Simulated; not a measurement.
Given:

ZnO (space group P4_2/mnm)

Space group P4₂/mnm (No. 136); a = 5.5156 Å, b = 5.5156 Å, c = 3.2401 Å, α = 90.00°, β = 90.00°, γ = 90.00°

| atom | site | symmetry | x | y | z |
|---|---|---|---|---|---|
| Zn | 4g | m.2m | 0.1820 | 0.1820 | 0.5000 |
| O | 4f | m.2m | 0.3181 | 0.3181 | 0.0000 |

Equation-of-state scan: isotropic scaling of the cell above, V₀ being its volume. The atoms relax within the cell's symmetry.

Calculation: PBEsol (plane waves to 420 eV, PAW, scalar-relativistic). k mesh 6×6×10 (Γ-centred), Fermi-Dirac smearing 0.05 eV. The energy includes the smearing's −TS. Stress and pressure are positive under compression. With the shape held, the modulus is that of even scaling; a crystal free to change shape is softer. This structure of ZnO comes from the Materials Project and wasn't matched to a measured cell, so whether it has been observed is unchecked; the measured ambient cells at hand have space group No. 186. ZnO was relaxed with its symmetry unable to fall. The zero of ΔE is the relaxed starting cell.

The scan covers V/V₀ from 0.940 to 1.060 in 9 points.

Question: What pressure does the cell carry at V/V₀ = 0.940?

Answer: 9.8 GPa.

Question: What is ΔE at V/V₀ = 0.940?

Answer: 21.3 meV/atom.

Question: What is ΔE at V/V₀ = 1.060?

Answer: 17.1 meV/atom.

(A scan under strain: stresses follow from slopes of the energy per volume, elastic moduli from its curvatures.)
